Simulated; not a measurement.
Monolayer AlMgScO4 (InGaZnO4 single slab-type, P3m1 in the vacuum cell, 7 atoms) under equal strain ε along x and y, atoms relaxed, the unnamed program at the r²SCAN+D4 level (PAW). Strained cells keep size and symmetry, so buckling is not allowed; words on stability below refer to the unstrained layer.

```
ε (%)  tension xx (N/m)
-----  ----------------
-4               -16.43
-2                -7.55
0                  0.00
2                     ?
4                 11.34
```

Task: Fit the shown tensions and predict the withheld one.

Result: A parabola gives σ = 0.01 + 347.0ε + (-1597)ε² N/m, whose slope estimates C11 + C12. At ε = 0.02 that is 6.31 N/m. The run itself gave 5.41 N/m.

The layer was typed in or built on a layer type; whether it exists free-standing was not checked. Symmetry was held in the r²SCAN+D4 relaxation; whether a distortion lowers the energy is not shown. The run is not spin-polarised.

Potentials: the later of the program's two PAW sets.
